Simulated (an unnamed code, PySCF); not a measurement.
**Question.** Find candidates with orbital gap 3.9 to 5.6 eV (r2SCAN/def2-TZVPD, PySCF); atomisation energy De 460 to 610 kJ/mol (CCSD(T)/CBS(def2-TZVPPD,def2-QZVPPD), the unnamed code).

**Answer.** Several could match; the two computed here: 

| substance | orbital gap | atomisation energy De | conditions |
|---|---|---|---|
| FIn (SMILES [F][In]) | 4.75 eV | 545.8 kJ/mol | gas phase, geometry r2SCAN-D4/def2-TZVP; geometry B3LYP-D3(BJ)/def2-TZVP (unnamed code). Frozen core, no spin-orbit coupling |
| H2Te (SMILES [TeH2]) | 4.35 eV | 596.0 kJ/mol | gas phase, geometry PBE-D3(BJ)/def2-TZVPD; geometry B3LYP-D3(BJ)/def2-TZVP (unnamed code). Frozen core, no spin-orbit coupling |

Stability and synthesis are not judged here.
